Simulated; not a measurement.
A starting guess for TaGeO3:

```yaml
crystal:
  lattice:
    - [4.02550, 0.00000, 0.00000]
    - [0.00000, 4.02550, 0.00000]
    - [0.00000, 0.00000, 4.44710]
  atoms:
    - { symbol: Ta, position: [0.50000, 0.50000, 0.58251] }
    - { symbol: Ge, position: [0.00000, 0.00000, 0.12359] }
    - { symbol: O, position: [0.00000, 0.50000, 0.49416] }
    - { symbol: O, position: [0.50000, 0.00000, 0.49416] }
    - { symbol: O, position: [0.50000, 0.50000, 0.99578] }
```

What pressure and largest force component does the unnamed program at the r²SCAN level (PAW) find here?

-12.7 GPa and 0.66 eV/Å.

Cell and atoms are relaxed under the start's symmetry. What changes?

The volume shrinks by 9.3 % and the energy changes by -132 meV/atom; space group P4mm. Structure at the end of this first relaxation, on a coarse k-mesh:
```yaml
crystal:
  lattice:
    - [4.07593, 0.00000, 0.00000]
    - [0.00000, 4.07593, 0.00000]
    - [0.00000, 0.00000, 3.93571]
  atoms:
    - { symbol: Ta, position: [0.50000, 0.50000, 0.52436] }
    - { symbol: Ge, position: [0.00000, 0.00000, 0.20405] }
    - { symbol: O, position: [0.00000, 0.50000, 0.47713] }
    - { symbol: O, position: [0.50000, 0.00000, 0.47713] }
    - { symbol: O, position: [0.50000, 0.50000, 0.00754] }
```

The start of the workflow was typed in or built on a structure type; neither database checked (COD, Materials Project) lists it. Its standing as an ambient phase is unchecked. The cell was relaxed with r²SCAN under the symmetry of its start; whether a distortion lowers the energy is not shown. No spin polarisation was allowed. Scalar-relativistic: spin–orbit coupling is off unless named, which matters more the heavier the elements.

Potentials: the later of the program's two PAW sets.
